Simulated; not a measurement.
SnTe:
Space group R3m, hexagonal axes (No. 160); a = b = 4.409 Å, c = 10.808 Å, α = β = 90.00°, γ = 120.00°

```
atom  site  symmetry       x       y       z
----  ----  --------  ------  ------  ------
Sn      3a        3m  0.0000  0.0000  0.2480
Te      3a        3m  0.0000  0.0000  0.7520
```
(The calculation used a cell of 2 atoms; values per cell refer to that cell.)

Relaxed at zero pressure with LDA (plane waves, PAW).

### Question
The volume is raised by 3 % and shape and atoms relax at that volume. What pressure results, and how do the axes share the change?

### Answer
-1.4 GPa; a 0.9 %, b 0.9 %, c 1.1 %; the energy rises by 4 meV/atom.

### Question
Give the new structure.

### Answer

Space group R3m, hexagonal axes (No. 160); a = 4.451 Å, b = 4.451 Å, c = 10.926 Å, α = 90.00°, β = 90.00°, γ = 120.00°

```json
[
 {"atom": "Sn", "site": "3a", "symmetry": "3m", "x": "0.0000", "y": "0.0000", "z": "0.2467"},
 {"atom": "Te", "site": "3a", "symmetry": "3m", "x": "0.0000", "y": "0.0000", "z": "0.7533"}
]
```

The phase is kept; no other phase was compared at this pressure.

The cell lies within 0.15 Å of space group Fm-3m (rock salt), so the lower symmetry may be a remainder of the relaxation. Symmetry was held in the LDA relaxation; of distortions, only those at the zone centre were tested. Scalar-relativistic: spin–orbit coupling is off unless named, which matters more the heavier the elements.

Potentials: the later of the program's two PAW sets.
